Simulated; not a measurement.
In PBE+D3(BJ) in a plane-wave PAW code, LiInP$_{2}$Se$_{6}$ in the trigonal phase (P-31c; Li on 2a, In on 2d, P on 4f, Se on 12i) relaxes to a = 6.369 Å, c = 13.254 Å. Li has 6 nearest neighbours from 2.70 Å (octahedral); In has 6 nearest neighbours from 2.79 Å (octahedral); P has 4 nearest neighbours from 2.21 Å (tetrahedral). Its formation energy from the elements is -0.42 eV/atom, with no fitted shifts.

The Kohn–Sham gap is 1.11 eV (indirect). The electron mass is 0.15, 0.15, 10 mₑ (principal values).

An equation-of-state fit gives a bulk modulus of 21.8 GPa.

The start of the workflow was typed in or built on a structure type; neither database checked (COD, Materials Project) lists it. Its standing as an ambient phase is unchecked. The PBE+D3(BJ) relaxation kept the symmetry of its start; whether a distortion lowers the energy is not shown. The volume moved by -20 % from the start of the relaxation. The references are the lowest solids computed at this level, not always the standard phases. Scalar-relativistic: spin–orbit coupling is off unless named, which matters more the heavier the elements.

Potentials: the later of the program's two PAW sets.
